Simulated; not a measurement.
Starting cell, W$_{2}$C with ordered carbon (CdI2 type, space group P-3m1):

```
CELL_PARAMETERS angstrom
      6.06950     0.00000     0.00000
     -1.51737     2.62817     0.00000
      0.00000     0.00000     4.65634
ATOMIC_POSITIONS crystal
  C  0.00000 0.00000 0.00000
  C  0.50000 0.00000 0.00000
  W  0.16667 0.66667 0.25517
  W  0.66667 0.66667 0.25517
  W  0.33333 0.33333 0.74483
  W  0.83333 0.33333 0.74483
```

In each cell atom 6 (W, nearest neighbour C at 2.117 Å; its periodic images, 3.0 Å or more away, move with it) moves by s·(0.707, 0.707, 0.000) (along Cartesian [110]), the rest being held.

All values below come from PBE-D3(BJ) (plane waves to 420 eV, PAW, scalar-relativistic). k mesh 7×14×8 (Γ-centred), Fermi-Dirac smearing 0.05 eV. E stands for the smeared free energy. With partly filled bands, energies and forces of such displacements shift with the k mesh and the smearing. Spin-orbit coupling is left out, though W is heavy. W2C is run without spin polarisation. W2C was placed on the CdI2 prototype, a structure that has been reported for it; the order of the carbon atoms in real samples can differ, so this cell is an ordered model. W2C was relaxed with its symmetry unable to fall. ΔE is measured from the undisplaced structure. The last digit holds for this mesh only.

```json
[
 {"s (Å)": "-0.420", "ΔE (meV/cell)": "1654.7"},
 {"s (Å)": "-0.336", "ΔE (meV/cell)": "993.6"},
 {"s (Å)": "-0.252", "ΔE (meV/cell)": "524.4"},
 {"s (Å)": "-0.168", "ΔE (meV/cell)": "220.7"},
 {"s (Å)": "-0.084", "ΔE (meV/cell)": "52.8"},
 {"s (Å)": "0.000", "ΔE (meV/cell)": "0.0"},
 {"s (Å)": "0.084", "ΔE (meV/cell)": "49.4"},
 {"s (Å)": "0.168", "ΔE (meV/cell)": "193.3"},
 {"s (Å)": "0.252", "ΔE (meV/cell)": "436.3"},
 {"s (Å)": "0.336", "ΔE (meV/cell)": "789.9"},
 {"s (Å)": "0.420", "ΔE (meV/cell)": "withheld"}
]
```

Fit a polynomial form (powers 2, 3, 4) to the given rows and predict ΔE at s = 0.420.

Least squares on the 10 given rows: ΔE = (7202)·s² + (-2672)·s³ + (6026)·s⁴, in meV/cell with s in Å; root-mean-square residual 1.42 meV/cell. At 0.420 the fit gives 1260.0 meV/cell; the calculation gives 1266.0 meV/cell, so the extrapolation is off by -6.0 (-0.5 %). The quadratic term alone would give 1270.4 meV/cell.

(For displaced atoms, the force is minus the slope of the energy, and its curvature is a force constant, which sets phonon frequencies.)
